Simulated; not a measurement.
## TiO (C2/m): electronic heat capacity and spin susceptibility from the density of states

Level of theory: DFT PBE, scalar-relativistic, plane waves, PAW.

Plane waves to 420 eV, a k mesh through Γ of 10×10×6 on the computed 10-atom cell and Gaussian smearing (0.10 eV); no spin polarisation.

Relaxed cell: C2/m, a = 9.327 Å, b = 4.166 Å, c = 5.844 Å, α = 90.00°, β = 107.34°, γ = 90.00°, 10 atoms in the primitive cell. 

The density of states at the Fermi level is 3.120 states/eV in the cell of 10 atoms (5 formula units; both spins, tetrahedra on a 15×15×9 mesh).

Question: What Sommerfeld coefficient and Pauli susceptibility does this give?

Answer: Per formula unit N(E_F) = 0.624 states/eV. γ = (π²/3) k_B² N(E_F) N_A = 2.357 mJ/(mol K²) per state/eV, so γ = 1.5 mJ/(mol K²), a mole of formula units. χ_P = μ_B² N(E_F) N_A = 3.23×10⁻⁵ emu/mol per state/eV gives 2.0×10⁻⁵ emu/mol. This is the bare band result: a measured γ of the same phase is as a rule larger by a factor 1 + λ from phonons and spin fluctuations, the spin part of χ is larger by the Stoner factor, and a measured χ also holds orbital and core terms. N(E_F) at one energy is sensitive to the mesh where the density of states has sharp peaks.

Spin polarisation was left out, and a magnetic state may lie lower.

A ferromagnetic start lost its moments in a first run, so spin was left out; other magnetic orders weren't tried.

Cost: 1 run of about 4.3 core-minutes, on Intel Xeon Platinum 8488C (Sapphire Rapids) (shared hosts).